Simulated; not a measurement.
AgI (wurtzite, P6_3mc) at seven volumes, DFT-HSE06 with PAW potentials, shape and atoms relaxed at each. One row is withheld.

```json
[
 {"V (Å³/atom)": "33.003", "P (GPa)": "3.13", "gap on the k-mesh (eV)": "2.52"},
 {"V (Å³/atom)": "34.091", "P (GPa)": "1.88", "gap on the k-mesh (eV)": "2.53"},
 {"V (Å³/atom)": "35.179", "P (GPa)": "?", "gap on the k-mesh (eV)": "?"},
 {"V (Å³/atom)": "36.267", "P (GPa)": "0.00", "gap on the k-mesh (eV)": "2.53"},
 {"V (Å³/atom)": "37.355", "P (GPa)": "-0.71", "gap on the k-mesh (eV)": "2.54"},
 {"V (Å³/atom)": "38.443", "P (GPa)": "-1.29", "gap on the k-mesh (eV)": "2.54"},
 {"V (Å³/atom)": "39.531", "P (GPa)": "-1.77", "gap on the k-mesh (eV)": "2.55"}
]
```

### Question
Fit the shown pressures and predict the withheld one.

### Answer
P = (3/2)B₀(x^(7/2) − x^(5/2))[1 + (3/4)(B′ − 4)(x − 1)] with x = (V₀/V)^(2/3). Least squares on the six rows gives V₀ = 36.263 Å³/atom, B₀ = 25.8 GPa, B′ = 5.34. At V = 35.179, x = 1.0204 and P = 0.85 GPa. The run itself gave 0.85 GPa.

The gap hardly changes over these volumes, from 2.52 to 2.55 eV; in the withheld row it is 2.53 eV.

The HSE06 relaxation kept the symmetry of its start. No spin polarisation was allowed. Scalar-relativistic: spin–orbit coupling is off unless named, which matters more the heavier the elements.

Potentials: the later of the program's two PAW sets.
